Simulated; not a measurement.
## Formation energy of ThZr3

The computed numbers are results of PBEsol, scalar-relativistic (no spin polarisation) in a plane-wave PAW code at 420 eV, Γ-centred 12×12×4 mesh, 0.05 eV Gaussian smearing. The datasets are the program's generated set soft_2.

The chain of runs began from a structure of the Materials Project database, expanded in volume; all values here are this work's own. Such entries can be computed or ordered models and not known phases.

Symmetry: P-6m2, No. 187, hexagonal system. Conventional cell: a = 3.258 Å, b = 3.258 Å, c = 10.581 Å, α = 90.00°, β = 90.00°, γ = 120.00°. Th (site symmetry -6m2) is surrounded by 6 Th at 3.26 Å and 6 Zr at 3.36 Å. Around Zr (site symmetry -6m2) lie 12 Zr at 3.14 to 3.26 Å. Zr (site symmetry 3m) is surrounded by 9 Zr at 3.14 to 3.26 Å and 3 Th at 3.36 Å. (Neighbours are counted to 15 % beyond the shortest distance.)

The elements were computed in their standard states with the same datasets, cutoff and functional (metals past bismuth relaxed, though not below 94.5 % of their measured volumes, the rest of the way estimated from pressure and bulk modulus). Total energies depend on the potentials used, so only differences within one code and one set of settings carry meaning.

Energy of the relaxed cell (4 atoms, smearing extrapolated to zero): -25441.777 eV. Elements, in eV/atom: Th -13056.138, Zr -4128.636.

**Question.** What is the formation energy?

**Answer.** [-25441.777 − (1 × -13056.138 + 3 × -4128.636)] / 4 = 0.07 eV/atom, or 7 kJ per mole of atoms.

The value is for 0 K, without zero-point energy. A positive value means that this structure is unstable even against the elements at this level.

For elements this heavy, spin–orbit coupling would shift levels and gaps; it isn't included here.

The PBEsol single point behind this (4 atoms in its input) took 37 s on 4 threads (processor not recorded). The command was `dft run input.yaml --threads 4 --pin off --max-ram 4096MiB --backend cpu --events-out ev --progress --plain --runs-dir out`. The program was a development build.
